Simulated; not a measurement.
## Does relaxation matter for the field gradients of GaN with Au replacing Ga?

Start: a supercell of GaN (wurtzite type, P6_3mc) built from a COD entry (the entry's cell lengths or inner coordinates differ somewhat from later room-temperature determinations), with all atoms left at the host's positions.

```cif
data_structure
_symmetry_space_group_name_H-M 'P 1'
_symmetry_Int_Tables_number 1
_cell_length_a 6.3600
_cell_length_b 9.5400
_cell_length_c 10.3320
_cell_angle_alpha 90.000
_cell_angle_beta 90.000
_cell_angle_gamma 120.000
_cell_volume 542.90
loop_
_atom_site_label
_atom_site_type_symbol
_atom_site_fract_x
_atom_site_fract_y
_atom_site_fract_z
_atom_site_occupancy
Au1 Au 0.16667 0.22222 0.00000 1
Ga2 Ga 0.16667 0.22222 0.50000 1
Ga3 Ga 0.16667 0.55556 0.00000 1
Ga4 Ga 0.16667 0.55556 0.50000 1
Ga5 Ga 0.16667 0.88889 0.00000 1
Ga6 Ga 0.16667 0.88889 0.50000 1
Ga7 Ga 0.66667 0.22222 0.00000 1
Ga8 Ga 0.66667 0.22222 0.50000 1
Ga9 Ga 0.66667 0.55556 0.00000 1
Ga10 Ga 0.66667 0.55556 0.50000 1
Ga11 Ga 0.66667 0.88889 0.00000 1
Ga12 Ga 0.66667 0.88889 0.50000 1
Ga13 Ga 0.33333 0.11111 0.25000 1
Ga14 Ga 0.33333 0.11111 0.75000 1
Ga15 Ga 0.33333 0.44444 0.25000 1
Ga16 Ga 0.33333 0.44444 0.75000 1
Ga17 Ga 0.33333 0.77778 0.25000 1
Ga18 Ga 0.33333 0.77778 0.75000 1
Ga19 Ga 0.83333 0.11111 0.25000 1
Ga20 Ga 0.83333 0.11111 0.75000 1
Ga21 Ga 0.83333 0.44444 0.25000 1
Ga22 Ga 0.83333 0.44444 0.75000 1
Ga23 Ga 0.83333 0.77778 0.25000 1
Ga24 Ga 0.83333 0.77778 0.75000 1
N25 N 0.16667 0.22222 0.18750 1
N26 N 0.16667 0.22222 0.68750 1
N27 N 0.16667 0.55556 0.18750 1
N28 N 0.16667 0.55556 0.68750 1
N29 N 0.16667 0.88889 0.18750 1
N30 N 0.16667 0.88889 0.68750 1
N31 N 0.66667 0.22222 0.18750 1
N32 N 0.66667 0.22222 0.68750 1
N33 N 0.66667 0.55556 0.18750 1
N34 N 0.66667 0.55556 0.68750 1
N35 N 0.66667 0.88889 0.18750 1
N36 N 0.66667 0.88889 0.68750 1
N37 N 0.33333 0.11111 0.43750 1
N38 N 0.33333 0.11111 0.93750 1
N39 N 0.33333 0.44444 0.43750 1
N40 N 0.33333 0.44444 0.93750 1
N41 N 0.33333 0.77778 0.43750 1
N42 N 0.33333 0.77778 0.93750 1
N43 N 0.83333 0.11111 0.43750 1
N44 N 0.83333 0.11111 0.93750 1
N45 N 0.83333 0.44444 0.43750 1
N46 N 0.83333 0.44444 0.93750 1
N47 N 0.83333 0.77778 0.43750 1
N48 N 0.83333 0.77778 0.93750 1
```

Sites (sets of like atoms) are named by element and the number of their first atom in this list.

Level of theory: DFT, PBE, plane waves and PAW, scalar-relativistic, 420 eV cutoff, Γ-centred 4×3×2 k-points, Fermi–Dirac smearing 0.01 eV.

The largest force at the start is 4.5 eV/Å. Relaxing the ions at fixed cell moves them by 0.303 Å at most (atom 25, N) and 0.088 Å rms.

| site | atom | moved (Å) | first shell before | first shell after | V_zz before (10²¹ V/m²) | η before |
| --- | --- | --- | --- | --- | --- | --- |
| Au | 1 | 0.277 | 4 N at 1.94–1.95 Å | 4 N at 2.08–2.24 Å | 4.81 | 0.61 |
| Ga2 | 2 | 0.041 | 4 N at 1.94–1.95 Å | 4 N at 1.94–1.95 Å | -0.28 | 0.09 |
| Ga3 | 3 | 0.035 | 4 N at 1.94–1.95 Å | 4 N at 1.93–1.96 Å | 0.96 | 0.63 |
| Ga5 | 5 | 0.026 | 4 N at 1.94–1.95 Å | 4 N at 1.92–1.94 Å | 1.13 | 0.45 |
| Ga9 | 9 | 0.050 | 4 N at 1.94–1.95 Å | 4 N at 1.93–1.96 Å | 0.76 | 0.72 |
| Ga11 | 11 | 0.014 | 4 N at 1.94–1.95 Å | 4 N at 1.92–1.95 Å | 0.83 | 0.62 |
| Ga15 | 15 | 0.042 | 4 N at 1.94–1.95 Å | 4 N at 1.94–1.97 Å | 0.53 | 0.99 |
| Ga16 | 16 | 0.136 | 4 N at 1.94–1.95 Å | 4 N at 1.89–1.94 Å | 0.45 | 0.96 |
| Ga17 | 17 | 0.053 | 4 N at 1.94–1.95 Å | 4 N at 1.94 Å | -0.30 | 0.16 |
| Ga22 | 22 | 0.025 | 4 N at 1.94–1.95 Å | 4 N at 1.93–1.95 Å | -0.26 | 0.10 |
| Ga24 | 24 | 0.013 | 4 N at 1.94–1.95 Å | 4 N at 1.94–1.95 Å | -0.22 | 0.14 |
| N25 | 25 | 0.303 | 1 Au at 1.94 Å, 3 Ga at 1.95 Å | 3 Ga at 1.89–1.97 Å, 1 Au at 2.08 Å | 1.59 | 0.12 |
| N31 | 31 | 0.042 | 4 Ga at 1.94–1.95 Å | 4 Ga at 1.94 Å | -0.12 | 0.52 |
| N38 | 38 | 0.117 | 3 Ga at 1.94–1.95 Å, 1 Au at 1.95 Å | 3 Ga at 1.91–1.93 Å, 1 Au at 2.22 Å | 2.29 | 0.22 |
| N40 | 40 | 0.287 | 3 Ga at 1.94–1.95 Å, 1 Au at 1.95 Å | 3 Ga at 1.89–1.93 Å, 1 Au at 2.08 Å | 1.90 | 0.08 |
| N44 | 44 | 0.123 | 3 Ga at 1.94–1.95 Å, 1 Au at 1.95 Å | 3 Ga at 1.91–1.93 Å, 1 Au at 2.24 Å | 2.08 | 0.09 |

Problem. What are V_zz and η after the relaxation?

Solution. 

```csv
site,atom,V_zz after,η after,change of V_zz
Au,1,-28.0,0.18,–
Ga2,2,1.18,0.87,+1.46
Ga3,3,-2.18,0.27,–
Ga5,5,-1.42,0.83,–
Ga9,9,-1.99,0.57,–
Ga11,11,-1.49,0.69,–
Ga15,15,2.22,0.86,+1.69
Ga16,16,1.71,0.33,+1.26
Ga17,17,0.45,0.67,+0.75
Ga22,22,-0.86,0.61,–
Ga24,24,0.85,0.53,+1.07
N25,25,2.10,0.15,+0.51
N31,31,0.87,0.44,+0.99
N38,38,4.77,0.08,+2.48
N40,40,2.38,0.03,+0.48
N44,44,4.22,0.14,+2.14
```

The largest change of V_zz along a kept axis is on N38, from 2.29 to 4.77. The whole tensor moves most on Au, by 25.29 along its most changed direction. Small gradients that grow severalfold: Ga16 (0.45 to 1.71), Ga2 (-0.28 to 1.18). In per cent, |V_zz| changes by +103 to +108 on N (all sites that start above 2, bar those whose gradient vanishes or changes sign or whose main axis turns by over 40°). Where |V_zz| stays above 0.1 and the axes keep their order, η moves most on Ga16, from 0.96 to 0.33. On Ga2, Ga24, N31, Ga8, N37, N43, N34, N28 and 1 more site (not all in the table) V_xx and V_yy change places (or their axes turn by over 50°), so the two values of η hide a larger change. V_zz changes sign on Ga17 (axis turned by 17°), Ga2 (axis turned by 12°), Ga24 (axis turned by 36°), N31 (axis turned by 29°), N37 (axis turned by 20°), N43 (axis turned by 22°), N34 (axis turned by 19°), N28 (same axis) and 1 more site (not all in the table). On Au, Ga5, Ga3, Ga11, Ga9, Ga22, Ga7, N42 and 16 more sites (not all in the table) the largest principal value lies along another axis in the second run, so the two V_zz can't be compared directly. The table leaves out 32 of the 48 sites, with |V_zz| up to 1.86; their tensors move by 1.56 at most along any direction. The statements above cover all sites. The host's own positions weren't relaxed first, so part of the change far from the defect can be the host's relaxation.

The run isn't spin-polarised, and a state with spin may lie lower. The defect repeats with the cell of 48 atoms, so it feels its images: sites between two images don't show the values beside a lone defect, and zeros or small values of η there can come from the images' arrangement. Ga and N carry a gradient in the pure host already, so the values there aren't the defect's effect alone. The defect cell has no gap above 0.1 eV on its mesh, so the values can hang on the smearing and the k-mesh. Spin–orbit coupling is left out, which by the program's warning shifts gradients at and beside heavy atoms such as Au by some per cent, and by up to a factor of two.
Before: The cell keeps the host's lattice, where the PBE pressure is 11 GPa. The neighbours have not yet relaxed around the defect (largest force 4.5 eV/Å), so the values at and beside it are those of a strained start, not of the defect in a real crystal.
After: The cell keeps the host's lattice, where the PBE pressure is 10 GPa.

Run times: of two timed runs behind this (inputs of 48 atoms), the shorter took 2.1 min of wall time and the longer 17 min, on 4 threads of Arm Neoverse V1. Launch command: `dft run input.yaml --threads 4 --pin off --max-ram 8192MiB --backend cpu --events-out ev --progress --plain --runs-dir out`. The machines were shared, so the times are rough. The program was a development build.
